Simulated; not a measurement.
The relaxed structure here is a generated cell of AlN: the first start was made by placing the elements on the sites of a structure type, and the end was not matched to a known phase here, so it may be hypothetical. Known forms of AlN include space group No. 186, 216.

One stationary structure of AlN. Space group I4/mcm (No. 140). These are r2SCAN (plane waves to 500 eV, PAW, scalar-relativistic) values and carry that method's errors.

Space group I4/mcm (No. 140); a = b = 5.484 Å, c = 5.170 Å, α = β = γ = 90.00°

| atom | site | symmetry | x | y | z |
|---|---|---|---|---|---|
| N | 4a | 422 | 0.0000 | 0.0000 | 0.2500 |
| N | 4b | -42m | 0.0000 | 0.5000 | 0.2500 |
| Al | 8h | m.2m | 0.1741 | 0.3259 | 0.0000 |
(The calculation used a cell of 8 atoms; values per cell refer to that cell.)

- Volume per atom: 9.72 Å³
- Density: 3.50 g/cm³
- Band gap: zero (metallic)
- Density of states at the Fermi level: about 0.16 states/eV/atom (0.05 eV Fermi–Dirac broadening, 12×12×12 k-mesh)
- Shortest distances: Al–N 1.87 Å; N–N 2.59 Å; Al–Al 2.70 Å
- k-mesh: 12×12×12

Band energies at high-symmetry points (eV from the Fermi level; labels of this space group; no spin-orbit coupling), from −5 eV up to 5.0 eV:

```csv
point,energies
Γ,-2.29 -2.29 -2.16 -1.86 -0.88 -0.88 -0.44 -0.36 -0.36 0.44
X,-4.85 -4.46 -3.91 -3.60 -2.66 -2.00 0.25 1.67 2.63 2.90 3.89
M,-4.99 -4.99 -1.97 -1.36 -1.36 -0.93 -0.93 0.33 2.46 2.78 2.78 3.75 4.24 4.79
Z,-2.04 -1.35 -1.35 -0.95 -0.95 0.25 2.29 2.82 2.82 3.93 4.11 4.84
Z0,-2.04 -1.35 -1.35 -0.95 -0.95 0.25 2.29 2.82 2.82 3.93 4.11 4.84
P,-4.99 -4.99 -4.90 -4.90 -3.95 -3.95 -3.62 -3.62 3.29 3.29 3.75 3.75
N,-3.86 -3.86 -3.34 -3.34 -1.35 -1.35 2.26 2.26 3.37 3.37
```

The run was not spin-polarised, so a magnetic state was not tested.

The run could not lose the symmetry of its start: the end is stationary, and may be a saddle point rather than a minimum.
